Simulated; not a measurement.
InSbO2 and its competing phases

The calculation used DFT PBE, scalar-relativistic, plane waves, PAW. Settings: cutoff 420 eV, Γ-centred meshes spaced at most about 0.3 Å⁻¹, and about 0.25 Å⁻¹ or finer for metals (2π included), Gaussian smearing. No spin polarisation.

Formation energies are uncorrected and refer to the elements' standard structures at the same level (O₂ as a molecule).

Temperature and zero-point effects are left out. Weakly bound directions are ill-defined at this level, which has no dispersion term (Sb2O3 Pccn). Spin–orbit coupling, which can matter for Sb, is left out.

The competitors are the elements and 14 reference phases of this chemical system (from databases or known types, among them In2O3, In2Sb, In3Sb, In3Sb5O12, In5Sb3, InO2, InSb, InSb3), relaxed at the same level; other known phases may be missing.

The candidate was reached from: random cell.

```xyz
4
Lattice="3.4427 0.0000 0.0000 -1.7214 2.9815 0.0000 0.0000 0.0000 8.0472" Properties=species:S:1:pos:R:3 pbc="T T T"
In    0.0000    0.0000    0.0000
Sb    0.0000    0.0000    4.0236
O     0.0000    0.0000    2.0278
O     0.0000    0.0000    6.0195
```

Question: Where does it stand against these competitors?

Answer: Not stable. Its formation energy is -0.460 eV/atom. The lowest competing mixture at this composition is this:

```
phase     space group             source  share of atoms  ΔE_f (eV/atom)
   Sb               -            element          0.1667         -0.0015
In2O3  Ia-3 (No. 206)  Materials Project          0.6250          -1.556
Sb2O3   Pccn (No. 56)  Materials Project          0.2083          -1.283
```

The lowest database cell of Sb (-0.0015) lies slightly below the reference, hence the non-zero entry.

The mixture lies at -1.240 eV/atom, and the candidate lies 0.78 eV/atom above it. The candidate matches no cell in the subsets of the Crystallography Open Database and the Materials Project at hand. A phase this far over the hull is unlikely to be made.
